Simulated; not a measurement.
hypothetical Au (diamond)

```
Au
1.0
    0.00000     3.01252     3.01252
    3.01252     0.00000     3.01252
    3.01252     3.01252     0.00000
Au
2
Direct
  0.75000   0.75000   0.75000
  0.50000   0.50000   0.50000
```

E(V) scan at fixed shape, V₀ the volume above. Symmetry pins the atoms to their sites.

Computed with PBEsol (plane waves to 420 eV, PAW, scalar-relativistic). k mesh 13×13×13 (Γ-centred), Fermi-Dirac smearing 0.05 eV. Energies are smeared free energies. Stress and pressure are positive under compression. Au was placed on the diamond prototype; in this space group it isn't among the measured cells at hand, so it is a hypothetical phase, unless it forms under other conditions; the measured ambient cells at hand have space group No. 225. Au was relaxed with its symmetry unable to fall. Spin-orbit coupling is left out, though Au is heavy. ΔE is measured from the relaxed starting cell. The last digit holds for this mesh only.

| V (Å³/atom) | ΔE (meV/atom) |
|---|---|
| 22.965 | 222.6 |
| 23.840 | withheld |
| 24.715 | 68.3 |
| 25.590 | 28.1 |
| 26.464 | 6.5 |
| 27.339 | 0.0 |
| 28.214 | 5.6 |
| 29.089 | 21.0 |
| 29.964 | 44.1 |
| 30.839 | 73.3 |
| 31.714 | 107.3 |

Question: Fit a third-order Birch-Murnaghan form (E₀, V₀, B₀, B₀′ free) to the given rows and predict ΔE at V = 23.840.

Answer: Least squares on the 10 given rows: ΔE = E₀ + (9V₀B₀/16)·y²·[2 + (B₀′ − 4)y], y = (V₀/V)^(2/3) − 1, with V₀ = 27.343 Å³/atom, B₀ = 68.74 GPa (160.2 GPa = 1 eV/Å³; the term in eV is multiplied by 1000), B₀′ = 5.75, E₀ = 0.11 meV/atom; root-mean-square residual 0.11 meV/atom. At 23.840 the fit gives 131.1 meV/atom; the calculation gives 131.4 meV/atom, so the interpolation is off by -0.3 (-0.2 %). For the pressure the fit gives 14.0 GPa against the computed 13.9 GPa.

(A scan under strain: stresses follow from slopes of the energy per volume, elastic moduli from its curvatures.)
